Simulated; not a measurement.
Starting cell, LiTaO3 (LiNbO3 type, space group R3c):

```xyz
10
Lattice="2.5955 1.4985 4.6381 -2.5955 1.4985 4.6381 0.0000 -2.9970 4.6381" Properties=species:S:1:pos:R:3 pbc="T T T"
Li     0.0000     0.0000     9.8222
Li     0.0000     0.0000     2.8650
Ta     0.0000     0.0000    13.7462
Ta     0.0000     0.0000     6.7891
O     -0.6315     1.4570     8.1440
O      1.5775    -0.1817     8.1440
O     -0.9461    -1.2754     8.1440
O      1.0179     1.3169     5.8249
O      0.6315    -1.5400     5.8249
O     -1.6494     0.2231     5.8249
```

The atoms are displaced by Q × the pattern below (from a DFPT mode at Γ, largest move 1; Q in Å), at fixed cell.

```json
[
 {"atom": "Li1", "x": "0.000", "y": "0.000", "z": "-0.004"},
 {"atom": "Li2", "x": "0.000", "y": "0.000", "z": "0.004"},
 {"atom": "Ta3", "x": "0.000", "y": "0.000", "z": "-0.026"},
 {"atom": "Ta4", "x": "0.000", "y": "0.000", "z": "0.026"},
 {"atom": "O5", "x": "0.105", "y": "0.795", "z": "0.597"},
 {"atom": "O6", "x": "0.636", "y": "-0.488", "z": "0.597"},
 {"atom": "O7", "x": "-0.741", "y": "-0.307", "z": "0.597"},
 {"atom": "O8", "x": "0.636", "y": "0.488", "z": "-0.597"},
 {"atom": "O9", "x": "0.105", "y": "-0.795", "z": "-0.597"},
 {"atom": "O10", "x": "-0.741", "y": "0.307", "z": "-0.597"}
]
```

Method: PBE (plane waves to 420 eV, PAW, scalar-relativistic). k mesh 8×8×8 (Γ-centred), Fermi-Dirac smearing 0.05 eV. Energies are smeared free energies. Left out: 2 of 13 points, with atoms too close for the PAW data. LiTaO3 is run without spin polarisation. LiTaO3 was relaxed with its symmetry unable to fall. Spin-orbit coupling is left out, though Ta is heavy. The PAW data are the program's earlier set. The zero of ΔE is the undisplaced structure.

The scan covers Q from -0.150 to 0.150 Å in 11 points.

Problem. Which space group does the distorted structure have?

Solution. R3 (No. 146), lowered from R3c.

Problem. Is the energy the same for equal positive and negative displacements?

Solution. Even: the same for both signs.

Problem. What is the energy change at Q = 0.150 Å?

Solution. 3205 meV/cell.

Problem. What harmonic wavenumber does the curvature at Q = 0 give?

Solution. 885 cm⁻¹.

(A displaced cell: forces are minus the slopes of the energy, force constants its curvatures, and phonons follow from these.)
